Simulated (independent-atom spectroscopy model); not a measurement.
## X-ray reflectivity of Cr / In₂O₃ / V / Al₂O₃

Model calculation of the specular X-ray reflectivity by Parratt recursion with Névot-Croce roughness and Henke factors; no beam divergence or background; θ is the grazing angle of incidence, not 2θ. Photon energy 10000 eV; layers from the top.

```
layer  density (g/cm³)  thickness (nm)  roughness of its top (nm)
   Cr             6.96            15.3                       0.58
In₂O₃             7.09            31.3                       0.37
    V             5.99            26.9                       0.35
Al₂O₃             3.95       substrate                       0.14
```

(θ (°), log₁₀ R): (0.060, -0.01), (0.070, -0.01), (0.080, -0.02), (0.090, -0.02), (0.100, -0.02), (0.110, -0.02), (0.120, -0.03), (0.130, -0.03), (0.140, -0.03), (0.150, -0.04), (0.160, -0.04), (0.170, -0.04), (0.180, -0.05), (0.190, -0.05), (0.200, -0.06), (0.210, -0.06), (0.220, -0.07), (0.230, -0.08), (0.240, -0.08), (0.250, -0.10), (0.260, -0.11), (0.270, -0.13), (0.280, -0.17), (0.290, -0.24), (0.300, -0.40), (0.310, -0.50), (0.320, -0.67), (0.330, -0.81), (0.340, -0.92), (0.350, -1.02), (0.360, -1.10), (0.370, -1.35), (0.380, -1.41), (0.390, -1.31), (0.400, -1.43), (0.410, -1.63), (0.420, -1.60), (0.430, -1.61), (0.440, -1.73), (0.450, -1.70)

The reflectivity stays below one half from 0.3° on. Away from its ends the grid shows 3 minima deeper than 0.02 in log₁₀ R, and log₁₀ R is -1.7 at 0.45°.
